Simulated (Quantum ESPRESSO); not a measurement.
# Electric field gradients in Cs$_{4}$Cl$_{3}$F (changed cell)

```xyz
8
Lattice="6.9171 0.0000 0.0000 0.0000 6.9171 0.0000 0.0000 0.0000 6.9171" Properties=species:S:1:pos:R:3 pbc="T T T"
Cs     0.0000     0.0000     0.0000
F      3.4585     0.0000     0.0000
Cs     0.0000     3.4585     3.4585
Cl     3.4585     3.4585     3.4585
Cs     3.4585     0.0000     3.4585
Cl     0.0000     0.0000     3.4585
Cs     3.4585     3.4585     0.0000
Cl     0.0000     3.4585     0.0000
```
The cell was made here from a computed Materials Project entry: one of 4 Cl replaced by F, cell and atoms relaxed (PBE without dispersion, pw.x of a modified build of Quantum ESPRESSO, symmetry kept). The parent is CsCl in Fm-3m; whether this form has been observed was not checked. The swapped cell is a model, not a known phase. Stability against distortions was not tested.

Convention: |Vzz| is the largest principal value, η_Q = (Vxx − Vyy)/Vzz, |C_Q| = |eQVzz/h|. Cores are frozen. Cs had no test against all-electron runs. Spin–orbit coupling is left out, a limit on Cs.

Quadrupole moments taken as inputs (sizes, barn, from the tables of PySCF and pymatgen): ¹³³Cs 0.00343, ³⁵Cl 0.0817.

Task: What do the calculations give at each independent site (field gradients by a PBE PAW density (pw.x of Quantum ESPRESSO, JTH datasets) with the all-electron reconstruction of Petrilli and co-workers, 25 Ha, k-mesh 3×3×3 through Γ)?

Result: 
```csv
site,site symmetry,Vzz (a.u.),η_Q,∣C_Q∣ (MHz)
"Cs1 (atoms 1, 5, 7)",4/mmm,0.261,0.00,0.21 (¹³³Cs)
F (atom 2),m-3m,0,–,–
Cs2 (atom 3),m-3m,0,–,0 (¹³³Cs)
"Cl (atoms 4, 6, 8)",4/mmm,under 0.02,–,under 0.38 (³⁵Cl)
```
